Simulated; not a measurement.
# Settings compared: Cs2NaBiBr6

The input file (plane waves):

```yaml
crystal:
  lattice:
    - [0.08539939, 5.64819308, 5.76545488]
    - [5.90534357, 0.03588612, 5.81496815]
    - [5.8461862, 5.63854899, 0.09504349]
  atoms:
    - { symbol: Na, position: [0.057155, 0.020032, 0.98814] }
    - { symbol: Bi, position: [0.489708, 0.457101, 0.485851] }
    - { symbol: Cs, position: [0.242339, 0.199667, 0.270043] }
    - { symbol: Cs, position: [0.706316, 0.759118, 0.762418] }
    - { symbol: Br, position: [0.76648, 0.260117, 0.260677] }
    - { symbol: Br, position: [0.23244, 0.79663, 0.240332] }
    - { symbol: Br, position: [0.224422, 0.730857, 0.788842] }
    - { symbol: Br, position: [0.715107, 0.233401, 0.765593] }
    - { symbol: Br, position: [0.264227, 0.238107, 0.729275] }
    - { symbol: Br, position: [0.682983, 0.806287, 0.262345] }
kpoints:
  mp_grid: { grid: [3, 3, 3], shift: [0.0, 0.0, 0.0] }
magnetization:
  spin_polarized: false
scf:
  occupations: { method: fermi_dirac }
hamiltonian:
  pseudopotentials: { kind: paw }
  xc: r2scan
basis:
  ecutwfc: 500
output:
  forces: true
  stress: true
  eigenvalues: true
```

Run with:

```bash
dft run input.yaml --threads 1 --pin off --max-ram 2560MiB --backend cpu --events-out ev --progress --plain --runs-dir out
```

Origin of the cell: a known structure type with other elements, at an estimated volume, so it need not be a known compound.

The smearing width isn't typed, so it takes its default of 0.1 eV.

Output of this run (shortened):

```
SCF iter   1: F=—  HF=-42042.351637 eV  Δρ=3.46e-3  dr2=7.77e-2  dr2_τ=2.74e-2  defer=14
SCF iter   2: F=—  HF=-42042.397934 eV  Δρ=1.38e-3  dr2=8.38e-3  dr2_τ=7.99e-4  defer=36
SCF iter   3: F=—  HF=-42042.397881 eV  Δρ=4.41e-4  dr2=1.01e-3  dr2_τ=5.43e-5  defer=22
SCF iter   4: F=—  HF=-42042.397948 eV  Δρ=1.13e-4  dr2=6.43e-5  dr2_τ=3.70e-6  defer=22
SCF iter   5: F=—  HF=-42042.397804 eV  Δρ=3.15e-5  dr2=5.18e-6  dr2_τ=1.88e-7  defer=22
SCF iter   6: F=—  HF=-42042.397806 eV  Δρ=7.55e-6  dr2=2.99e-7  dr2_τ=1.46e-8  defer=22
SCF iter   7: F=-42042.397807 eV  HF=-42042.397807 eV  Δρ=1.67e-6  dr2=2.26e-8  dr2_τ=7.70e-10
SCF 1 converged in 7 iterations: F = -42042.397807 eV  dr2 = 2.26e-8
SCF converged after 7 iterations
Free energy (F): -42042.397807 eV
Harris-Foulkes:  -42042.397807 eV  (|F-HF|=7.83e-9)
Internal energy: -42042.397804 eV  (E = F + TS)
E sigma→0 (E₀):  -42042.397805 eV
Entropy (-TS):   -0.000003 eV (-0.000 meV/atom)
Fermi energy:    3.936521 eV
--- Per-component energies (eV) ---
  E_band       = -702.300858
  E_kinetic    = 1515.584817
  E_local      = -5765.536282  (includes V_loc(G=0)·N_el)
  E_nonlocal   = 1159.841502
  E_hartree    = 1977.986202
  E_xc         = -2012.666330
  E_vxc        = -1181.719246  (∫ρ·V_xc dr)
  E_paw        = -34763.239573  (= ΣΔE_a)
  E_vpaw       = -450.881367  (= ΣTr[D̂ρ^β])
  E_aug_tail   = -0.000273  (compensation charges beyond the density's cutoff)
  E_vtau       = 64.432944  (kinetic-family band-sum trace: ∫τ·v_τ [+ j·A + Jᵃ·Aᵃ] dr)
  E_ewald      = -4154.367742
  E_core_change = -0.000124  (= ΣΔE_core)
  E_smearing   = -0.000003  (= −TS)
  Σ components = -42042.397807   (vs F -42042.397807, Δ=0.00e0)
--- Forces (eV/Å), atoms counted from 1 ---
  atom   1  Na    -0.365826    -1.506366    -1.652869
[… 4 lines left out …]
  atom   6  Br    -0.087830     1.292154    -0.474221
  atom   7  Br    -0.321434    -0.060199    -0.069530
  atom   8  Br    -0.085003    -0.210627     0.142939
  atom   9  Br    -0.116367    -0.340970    -0.839212
  atom  10  Br    -0.350262     0.477810    -0.285888
  max |Σ_I F_I| component: 6.04e-5 eV/Å
--- Stress (GPa, compression-positive) ---
        1.946775      -0.556911      -0.948272
       -0.556911       1.759623      -0.239958
       -0.948272      -0.239958       2.940234
  P = ⅓ Tr σ = 2.2155 GPa (22.155 kbar)
```

The same input was run again with these changes:

1. `scf.eigensolver.kind` default → davidson; `scf.convergence.dr2_threshold` default → 1.0e-11
2. `kpoints.mp_grid.grid` [3, 3, 3] → [2, 2, 2]; `total_charge` default → 1
3. `basis.ecutwfc` 500 → "14.7 Ry"; `kpoints.mp_grid.grid` [3, 3, 3] → [2, 2, 2]
4. `basis.ecutwfc` 500 → "250 eV"; `scf.lower_state_search` default → standard

| run | end | SCF iterations | P (GPa) | max force component (eV/Å) | moment (μB) | ΔE(σ→0) (meV/atom) |
| --- | --- | --- | --- | --- | --- | --- |
| base | converged | 7 | 2.22 | 3.432 | – | 0 |
| 1 | converged | 11 | 2.22 | 3.432 | – | 0.00 |
| 2 | converged | 11 | – | 2.652 | – | – |
| 3 | converged | 8 | 2.10 | 3.484 | – | 1801.46 |
| 4 | converged | 7 | 2.22 | 3.474 | – | 272.82 |

Energies are compared only where functional, datasets, charge and starting cell are the same.

Not properties of the system: run 2 (too coarse or loose: `kpoints.mp_grid.grid` = [2, 2, 2]), run 3 (too coarse or loose: `basis.ecutwfc` = "14.7 Ry", `kpoints.mp_grid.grid` = [2, 2, 2]), run 4 (too coarse or loose: `basis.ecutwfc` = "250 eV").

Caveats of the base run: no spin-orbit coupling, though heavy elements are present.

Run 2: charged cell with a uniform background, whose pressure depends on convention; no moments, though an odd count or open d shells may carry them; the k mesh is coarse if the cell is a metal.
Run 3: the cutoff lies below the datasets' advice.
Run 4: the cutoff lies below the datasets' advice.

The base run took 35 s on 1 thread of Intel(R) Xeon(R) 6975P-C (Granite Rapids), with other jobs on the host, peak memory 1.6 GiB, from the program's own first density.
